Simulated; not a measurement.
LiBr (rock salt, Fm-3m) at seven volumes, the unnamed program at the LDA level (PAW), scaled uniformly. One row is withheld.

```csv
V (Å³/atom),P (GPa),gap on the k-mesh (eV)
17.030,3.87,5.49
17.591,2.37,5.47
18.153,1.09,5.31
18.714,0.00,5.14
19.276,?,?
19.837,-1.70,4.86
20.399,-2.37,4.73
```

Question: Fit the shown pressures and predict the withheld one.

Answer: P = (3/2)B₀(x^(7/2) − x^(5/2))[1 + (3/4)(B′ − 4)(x − 1)] with x = (V₀/V)^(2/3). Least squares on the six rows gives V₀ = 18.717 Å³/atom, B₀ = 33.3 GPa, B′ = 4.41. At V = 19.276, x = 0.9806 and P = -0.92 GPa. The run itself gave -0.92 GPa.

Question: Do the same for the gap.

Answer: A parabola in y = ln(V/V₀) gives E_g = 5.17 + (-4.6)y + (-9)y² eV; at y = 0.0294 that is 5.03 eV. The run gave 4.99 eV. The gap is not one smooth curve here: it almost stops rising between the two smallest volumes, which points to a change of band edge under compression. A single parabola through all six rows smears out that kink, so its coefficients are not those of one band gap.

Symmetry was held in the LDA relaxation; phonons on a q-mesh show no instability. Spin–orbit coupling is left out wherever it is not named.

Potentials: the later of the program's two PAW sets.
